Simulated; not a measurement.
A run. Input:

Input:
```yaml
crystal:
  lattice:
    - [0.0, 2.6905791569, 2.6905791569]
    - [2.6905791569, 0.0, 2.6905791569]
    - [2.6905791569, 2.6905791569, 0.0]
  atoms:
    - { symbol: P, position: [0.0, 0.0, 0.0] }
    - { symbol: P, position: [0.25, 0.25, 0.25] }
kpoints:
  mp_grid: { grid: [13, 13, 13] }
hamiltonian:
  xc: pbesol
  pseudopotentials: { paw: { folder: ./paw }, kind: paw }
scf:
  occupations: { method: fermi_dirac, width: 0.1 }
phonons:
  method: dfpt
  response_accuracy: low
  eigenvectors: true
  rigid_motions: translations
```

Output (shortened):

```
Pseudopotential: P, paw, valence charge 5
Functional definition: PBEsol
Crystal: 2 atoms, lattice volume = 38.955 Å³
Basis set: ecut = 420 eV, 749 PW (Γ), exchange–correlation on 64×64×64 points (8 copies of the dense FFT grid, shifted against one another)
Bands: 9, of which v1, the nominal top of the filled ones, is band 5 counted from 1 (4 counted from 0)
Symmetry: 48 space group operations
k-points: 196 of 2197 (irreducible under 8 space group operations, time reversal used)
SCF iter   1: F=—  HF=-1479.103456 eV  |F-HF|=—  |Δ(HF+E_count)|=         —  Δρ=2.84e-2  dr2=2.16e-1  ethr=3.10e-3  ⟨swp⟩=6.2  Hψ=15943  notcnv=0
preconditioner: auto → none
SCF iter   2: F=—  HF=-1479.061784 eV  |F-HF|=—  |Δ(HF+E_count)|=   4.17e-2  Δρ=1.72e-2  dr2=8.52e-2  ethr=2.16e-3  ⟨swp⟩=1.0  Hψ=3332  notcnv=0
SCF iter   3: F=—  HF=-1479.033786 eV  |F-HF|=—  |Δ(HF+E_count)|=   2.80e-2  Δρ=1.46e-3  dr2=3.90e-4  ethr=8.52e-4  ⟨swp⟩=3.0  Hψ=3325  notcnv=0
SCF iter   4: F=—  HF=-1479.033802 eV  |F-HF|=—  |Δ(HF+E_count)|=   1.66e-5  Δρ=1.60e-4  dr2=1.68e-5  ethr=3.90e-6  ⟨swp⟩=2.4  Hψ=2714  notcnv=0
SCF iter   5: F=—  HF=-1479.033800 eV  |F-HF|=—  |Δ(HF+E_count)|=   2.53e-6  Δρ=3.62e-5  dr2=3.66e-7  ethr=1.68e-7  ⟨swp⟩=2.5  Hψ=2848  notcnv=0
SCF iter   6: F=—  HF=-1479.033798 eV  |F-HF|=—  |Δ(HF+E_count)|=   1.18e-6  Δρ=1.22e-6  dr2=5.61e-10  ethr=3.66e-9  ⟨swp⟩=2.5  Hψ=2908  notcnv=0
SCF iter   7: F=-1479.033798 eV  HF=-1479.033798 eV  |F-HF|=2.05e-12  |Δ(HF+E_count)|=  2.19e-10  Δρ=1.44e-7  dr2=5.63e-12  ethr=1.00e-12  ⟨swp⟩=7.2  Hψ=13418  notcnv=0
SCF 1 converged in 7 iterations: F = -1479.033798 eV  dr2 = 5.63e-12
DFPT response loops at Γ: preconditioner auto → Kerker (q_TF=auto, 2.175 Å⁻¹) (partly filled bands, converged f_vac=0.000) …
SCF converged after 7 iterations
Free energy (F): -1479.033798 eV
Harris-Foulkes:  -1479.033798 eV  (|F-HF|=2.05e-12)
Internal energy: -1478.998092 eV  (E = F + TS)
E sigma→0 (E₀):  -1479.015945 eV
Entropy (-TS):   -0.035706 eV (-17.853 meV/atom)
Fermi energy:    7.545074 eV
--- Per-component energies (eV) ---
  E_band       = 6.496059
  E_kinetic    = 135.168460
  E_local      = -121.817694  (includes V_loc(G=0)·N_el)
  E_nonlocal   = 65.569076
  E_hartree    = 31.776086
  E_xc         = -143.182787
  E_vxc        = -120.682921  (∫ρ·V_xc dr)
  E_paw        = -1086.234998  (= ΣΔE_a)
  E_vpaw       = -15.293023  (= ΣTr[D̂ρ^β])
  E_aug_tail   = -0.000001  (compensation charges beyond the density's cutoff)
  E_ewald      = -360.368426
  E_core_change = 0.092192  (= ΣΔE_core)
  E_smearing   = -0.035706  (= −TS)
  E_closure    = 0.000000  (closes the sum)
  Σ components = -1479.033798   (vs F -1479.033798, Δ=0.00e0)
  [band-id]    e_kinetic+e_local+e_nonlocal+2·e_hartree+e_vxc+e_vpaw+e_augmentation_tail = 6.496068   (vs E_band 6.496059, Δ=9.02e-6)
--- Band table (eV; the first three rows and the last of 196) ---
  k-point 0: bands = ["-7.9718", "4.3002", "4.3002", "4.3002", "4.5111", "7.4842", "7.4842", "7.4842", "13.3990"]
  k-point 1: bands = ["-7.9005", "3.0445", "4.2023", "4.2023", "5.4531", "7.6335", "7.6335", "7.7009", "13.6915"]
  k-point 2: bands = ["-7.6895", "1.6393", "3.9696", "3.9696", "5.7852", "7.9902", "7.9902", "8.5560", "13.6048"]
  k-point 195: bands = ["-4.4920", "-3.7542", "1.0314", "1.4238", "8.8656", "8.9868", "9.6945", "10.6274", "14.4120"]
--- Phonons (Γ-DFPT): 1 representative perturbation + reference, on 196 of 2197 k-points (Σ response iterations 2) ---
  ASR residual: 2.241e-4 → 0.000e0 eV/Å²; symmetrization residual: 1.643e-14 eV/Å²
  ASR residual per site (eV/Å²): 2.24e-4 2.24e-4
  Γ frequencies (cm⁻¹): 0.00 0.00 0.00 223.99 223.99 223.99
  non-analytic LO–TO correction: not included (Born effective charges unavailable; polar crystals: no LO–TO splitting at Γ)
```

Cost: around 12 core-seconds (rough) on shared cores.

Space group Fd-3m (diamond). The start of the workflow was typed in or built on a structure type; neither database checked (COD, Materials Project) lists it. It is not the phase usual at ambient conditions (space group No. 64). The PBEsol relaxation kept the symmetry of its start. At this level the phase is mechanically unstable. As this level gives no gap, phonon frequencies hold no LO–TO term and depend on the k-mesh and smearing (Fermi–Dirac, 0.1 eV here).

Potentials: the earlier of the program's two PAW sets. The files were generated under PBE; for other functionals the program regenerates the frozen cores, and for LDA and PBEsol the local potential too.

The program is a plane-wave DFT code.
